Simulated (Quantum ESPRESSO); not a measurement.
```
GaK2NaF6
1.0
    0.00000     4.20228     4.20228
    4.20228     0.00000     4.20228
    4.20228     4.20228     0.00000
K Na Ga F
2 1 1 6
Direct
  0.75000   0.75000   0.75000
  0.25000   0.25000   0.25000
  0.50000   0.50000   0.50000
  0.00000   0.00000   0.00000
  0.77074   0.22926   0.22926
  0.22926   0.77074   0.77074
  0.22926   0.77074   0.22926
  0.77074   0.22926   0.77074
  0.22926   0.22926   0.77074
  0.77074   0.77074   0.22926
```
The cell comes from the Materials Project (a computed structure). It is K2NaGaF6 in Fm-3m; whether this form has been observed was not checked. Stability against distortions was not tested.

A lattice sum over point charges, one formal value an element (K +1, Na +1, Ga +3, F -1), with no Sternheimer factor, costs far less than a self-consistent run. Taken along the main axis of each site's self-consistent tensor, it gives:

| site | V along that axis, point charges (a.u.) |
|---|---|
| F (atoms 5, 6, 7, 8, 9, 10) | 0.107 |

Problem. How do the values of PBE PAW (JTH datasets; density from pw.x of a modified build of Quantum ESPRESSO, gradients reconstructed from it by a script) compare?

Solution. 
| site | Vzz, PAW (a.u.) | PAW over point charges |
|---|---|---|
| F | 0.918 | 8.6 |
  Cores are frozen. Against all-electron runs on small test molecules, this scheme's |Vzz| missed by −6 to +4 % (−29 % in KF) on F.
